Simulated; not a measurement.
From formation energies to a reaction energy: NiTeO4

The calculation used DFT PBE, scalar-relativistic, plane waves, PAW. All cells share a 420 eV cutoff and Γ-centred k meshes spaced at most about 0.3 Å⁻¹ (2π included). No spin polarisation.

Formation energies are uncorrected and refer to the elements' standard structures at the same level (O₂ as a molecule).

These are static total energies at zero pressure. No dispersion correction is applied, so the spacing and binding between layers, chains or molecules are poorly described (NiTeO4 P-3m1, NiO2 R-3m). Spin–orbit coupling, which can matter for Te, is left out. No Hubbard U is applied to the 3d shell of Ni. The reference form of Te is held partly by dispersion forces, which this level lacks.

A trial structure of NiTeO4 (reached from: ZrTaTe4 type (P-3m1); relaxed: space group P-3m1 (No. 164), a = 3.162 Å, c = 10.774 Å) has a formation energy of -0.372 eV/atom. At its composition the lowest mixture among the elements and 18 reference phases computed alike (known compounds that weren't computed, and may change it: NiTe2O5) consists of these:

```
            phase  source  ΔE_f (eV/atom)
      NiO2 (R-3m)     COD          -0.703
TeO2 (P2_12_12_1)     COD          -0.977
```

Q: Write the balanced decomposition and find its energy per atom, per formula unit and per mole of formula units.

A: Balancing Ni, Te and O gives NiTeO4 → NiO2 + TeO2. The left side holds 6 atoms, and the products take 3/6 (NiO2) and 3/6 (TeO2) of them. The mixture therefore lies at 3/6 × (-0.703) + 3/6 × (-0.977) = -0.840 eV/atom. The reaction energy is -0.840 − (-0.372) = -0.468 eV/atom. Times 6 atoms that is -2.808 eV per NiTeO4, and times 96.485 it is -271 kJ per mole of NiTeO4. Decomposition is downhill, so the trial structure is unstable against this mixture.
